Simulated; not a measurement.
Input:

Rb2ScAgF6:
```cif
data_Ag4F24Rb8Sc4
_chemical_formula_sum 'Rb8 Sc4 Ag4 F24'
_space_group_name_H-M_alt 'Fm-3m'
_space_group_IT_number 225
_space_group_name_Hall '-F 4 2 3'
_cell_length_a 8.60148
_cell_length_b 8.60148
_cell_length_c 8.60148
_cell_angle_alpha 90.000
_cell_angle_beta 90.000
_cell_angle_gamma 90.000
loop_
_atom_site_label
_atom_site_type_symbol
_atom_site_symmetry_multiplicity
_atom_site_Wyckoff_symbol
_atom_site_fract_x
_atom_site_fract_y
_atom_site_fract_z
_atom_site_occupancy
Rb1 Rb 8 c 0.25000 0.25000 0.25000 1
Sc1 Sc 4 a 0.00000 0.00000 0.00000 1
Ag1 Ag 4 b 0.50000 0.50000 0.50000 1
F1 F 24 e 0.00000 0.00000 0.23009 1
```
(The calculation used a cell of 10 atoms; values per cell refer to that cell.)

This is the LDA-relaxed structure.

All from DFT-LDA with PAW potentials, unless another level is named. Give the Born charges (a third of the trace).

Rb +1.27, Sc +3.73, Ag +1.38, F -1.27 e.

Predict the electronic dielectric constant ε∞ (DFPT).

2.59.

The first step of the workflow began from a Materials Project structure, measured or hypothetical; the Crystallography Open Database copy checked does not list it. Whether it is the stable phase at ambient conditions was not checked. The LDA relaxation kept the symmetry of its start. At this level the phase is dynamically unstable (imaginary phonons). No spin polarisation was allowed. Scalar-relativistic: spin–orbit coupling is off unless named, which matters more the heavier the elements.

Potentials: the later of the program's two PAW sets.
